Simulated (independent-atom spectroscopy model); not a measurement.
Calculated for a thin film: kinematic factor at the mean atomic weight, Rutherford cross section in the laboratory frame with L'Ecuyer screening, area = atoms × cross section. Energy loss, isotope splitting and nuclear resonances are left out, resolution is ideal, and atoms about as light as the ion give no peak. Conditions: 2.3 MeV ⁴He ions, scattering angle 170°.

Q: Which composition gives this spectrum?

```
energy (keV)  relative intensity
         834                10.2
        1189                 8.2
        1791               100.0
```

In this model the signal per atom, relative to the largest, is 0.0677 for the peak at 834, 0.164 for the peak at 1189, 1.00 for the peak at 1791.

A. MgCuO₂
B. MgCu₂O₃
C. Mg₃CuO₄
D. Mg₄CuO₅

A: B. Assignments: 834 O, 1189 Mg, 1791 Cu. Intensity over signal per atom gives O 10.2/0.0677 ≈ 150, Mg 8.2/0.164 ≈ 50, Cu 100.0/1.00 ≈ 100, in the ratio 3 : 1 : 2.
